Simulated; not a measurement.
## YIn: frozen-core PAW against all-electron methods

```xyz
2
Lattice="3.8100 -0.0191 -0.0191 -0.0191 3.8100 -0.0191 -0.0191 -0.0191 3.8100" Properties=species:S:1:pos:R:3 pbc="T T T"
Y     1.8860    1.8860    1.8860
In    0.0000    0.0000    0.0000
```

Atoms are numbered in the order listed.

The cell comes from COD entry 1539397, which wasn't checked; take it as a given geometry. The listed cell was then made from it by scaling, straining or moving an atom.

No spin–orbit coupling, which matters for the heavy atoms here.

Levels of theory: DFT, PBEsol, PAW with the program's default frozen-core files, scalar-relativistic; DFT, PBEsol, all-electron LAPW, scalar-relativistic.

For PAW: a Γ-centred 10×10×10 k mesh, Fermi–Dirac smearing of 0.03 eV, cutoff 420 eV, no spin polarisation; the PAW files were made with PBE, and the program remakes their frozen cores for this functional. LAPW targets a basis error of 0.5 meV/atom. The runs share mesh, smearing and spin set-up. Plane-wave (PAW) pressures include the program's estimate of the Pulay term.

Stress and pressure are positive in compression.

The change that made this cell: equal xy, yz and zx engineering shear strains of -1 %.

PAW results:

```tsv
quantity	PAW
pressure (GPa)	-4.49
stress yz (GPa)	0.41
stress xz (GPa)	0.41
stress xy (GPa)	0.41
```

Problem. What does full-potential LAPW give for the same quantities?

Solution. 
```
       quantity   LAPW
 pressure (GPa)  -4.48
stress yz (GPa)   0.41
stress xz (GPa)   0.41
stress xy (GPa)   0.41
```

Of two timed runs behind this (inputs of 2 atoms), the shorter needed 4.1 s of wall time and the longer 18 s, on one thread of Intel Xeon 6975P-C (Granite Rapids). Launch command: `dft run input.yaml --threads 1 --pin off --max-ram 3072MiB --backend cpu --events-out ev --progress --plain --runs-dir out`. The hosts were shared, so the times are rough. The program was a development build.
